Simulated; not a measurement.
Input and command of a calculation (plane waves; scalar-relativistic PAW potentials unless the input names others):

```yaml
crystal:
  lattice:
    - [4.6789453868, 0.0448737917, 0.0091542535]
    - [0.0448737917, 4.6789453868, -0.0091542535]
    - [0.0257815842, -0.0257815842, 13.2337882526]
  atoms:
    - { symbol: Mg, position: [0.5056961439, 0.0004016937, 0.6090462257] }
    - { symbol: Mg, position: [0.0004016937, 0.5056961439, 0.3909537743] }
    - { symbol: Mg, position: [0.4953881644, -0.0008717583, 0.132092561] }
    - { symbol: Mg, position: [-0.0008717583, 0.4953881644, 0.867907439] }
    - { symbol: Te, position: [0.4980003147, 0.4953150596, 0.2612616348] }
    - { symbol: Te, position: [-0.0020663388, -0.0020663388, 0.0] }
    - { symbol: Te, position: [0.4953150596, 0.4980003147, 0.7387383652] }
    - { symbol: Se, position: [0.0081367208, 0.0081367208, 0.5] }
basis:
  ecutwfc: 420
  xc_grid: 1
kpoints:
  mp_grid: { grid: [2, 2, 1] }
hamiltonian:
  xc: pbesol
scf:
  occupations: { method: gaussian, width: 0.02 }
output:
  forces: true
  eigenvalues: true
  stress: true
```

```bash
dft run input.yaml --threads 1 --pin off --max-ram 2560MiB --backend cpu --events-out ev --progress --plain --runs-dir out
```

Abridged log:
```
Pseudopotentials: kind: paw
Pseudopotential: Mg, paw, valence charge 10, recommended cutoff 420 eV (normal)
Pseudopotential: Te, paw, valence charge 16, recommended cutoff 420 eV (normal)
Pseudopotential: Se, paw, valence charge 16, recommended cutoff 420 eV (normal)
Functional definition: PBEsol
Crystal: 8 atoms, lattice volume = 289.692 Å³
Basis set: ecut = 420 eV, 5651 PW (Γ)
Bands: 63, of which v1, the nominal top of the filled ones, is band 52 counted from 1 (51 counted from 0)
Symmetry: 2 space group operations
Space group: C2 (ITA 5), of the structure as read, at distance tolerance 6.6e-5 Å
k-points: 3 of 4
Initial density: superposition of atomic densities (neutral atoms: chi_scale 0, normalization atom), corrected by the library's trained network
Initial wavefunctions: pseudopotential atomic-orbital guess
Functional: x = pbesol(κ = 0.804, μ = 0.12345679), c = pbesol(β = 0.046)
SCF iter   1: F=—  HF=-33782.569849 eV  |F-HF|=—  |Δ(HF+E_count)|=         —  Δρ=2.89e-3  dr2=3.64e-2  ethr=1.77e-3  ⟨swp⟩=8.7  Hψ=896  notcnv=0
SCF iter   2: F=—  HF=-33782.561956 eV  |F-HF|=—  |Δ(HF+E_count)|=   7.89e-3  Δρ=1.39e-3  dr2=8.42e-3  ethr=3.50e-5  ⟨swp⟩=2.3  Hψ=277  notcnv=0  defer=18
SCF iter   3: F=—  HF=-33782.561287 eV  |F-HF|=—  |Δ(HF+E_count)|=   6.69e-4  Δρ=3.46e-4  dr2=5.55e-4  ethr=8.10e-6  ⟨swp⟩=2.3  Hψ=252  notcnv=0  defer=9
automatic band count: iteration 3 solves 60 bands in place of 63: the levels show a gap, and the empty bands left out lie too high to hold charge; the band table lists the bands solved (type scf.n_extra_bands for more)
SCF iter   4: F=—  HF=-33782.561582 eV  |F-HF|=—  |Δ(HF+E_count)|=   2.95e-4  Δρ=8.73e-5  dr2=4.19e-5  ethr=5.34e-7  ⟨swp⟩=2.0  Hψ=216  notcnv=0  defer=9
SCF iter   5: F=—  HF=-33782.561646 eV  |F-HF|=—  |Δ(HF+E_count)|=   6.33e-5  Δρ=2.63e-5  dr2=3.54e-6  ethr=4.02e-8  ⟨swp⟩=2.0  Hψ=315  notcnv=0  defer=9
SCF iter   6: F=—  HF=-33782.561648 eV  |F-HF|=—  |Δ(HF+E_count)|=   2.63e-6  Δρ=9.32e-6  dr2=4.95e-7  ethr=3.41e-9  ⟨swp⟩=2.0  Hψ=315  notcnv=0  defer=9
SCF iter   7: F=-33782.561649 eV  HF=-33782.561649 eV  |F-HF|=1.40e-7  |Δ(HF+E_count)|=   2.96e-7  Δρ=4.20e-6  dr2=9.87e-8  ethr=9.62e-11  ⟨swp⟩=11.3  Hψ=826  notcnv=0
SCF 1 converged in 7 iterations: F = -33782.561649 eV  dr2 = 9.87e-8
SCF converged after 7 iterations
Free energy (F): -33782.561649 eV
Harris-Foulkes:  -33782.561649 eV  (|F-HF|=1.40e-7)
Internal energy: -33782.561649 eV  (E = F + TS)
E sigma→0 (E₀):  -33782.561649 eV
Fermi energy:    4.056216 eV
--- Forces (eV/Å), atoms counted from 1 ---
  atom   1  Mg    -0.00444165    -0.00282965     0.01404519
  atom   2  Mg    -0.00282965    -0.00444165    -0.01404519
  atom   3  Mg     0.01949125    -0.05845281    -0.08693020
  atom   4  Mg    -0.05845281     0.01949125     0.08693020
  atom   5  Te     0.03395841     0.09507712     0.04411449
  atom   6  Te    -0.00786452    -0.00786452     0.00000000
  atom   7  Te     0.09507712     0.03395841    -0.04411449
  atom   8  Se    -0.07480627    -0.07480627     0.00000000
--- Stress (GPa, compression-positive) ---
       -2.550323      -0.176855      -0.100241
       -0.176855      -2.550323       0.100241
       -0.100241       0.100241      -4.845160
  P = ⅓ Tr σ = -3.3153 GPa (-33.153 kbar)
```

Apart from outputs and empty bands, the input differs from a reference run on usual settings in basis.xc_grid: not typed → 1; kpoints.mp_grid.grid: [6, 6, 2] → [2, 2, 1]. The reference, at the same geometry (not necessarily relaxed), gave pressure -4.09 GPa, largest force 0.115 eV/Å, gap on the mesh 1.62 eV. This run converged in 7 SCF iterations (reference: 7) with an energy at zero smearing 139 meV/atom above the reference's, pressure -3.32 GPa, largest force 0.110 eV/Å, gap on the mesh 1.56 eV. Its k mesh is looser than usual, and the result moved.

It took 2.5 s on 1 thread of Intel(R) Xeon(R) Platinum 8488C (Sapphire Rapids) (shared host), peak memory 0.49 GiB.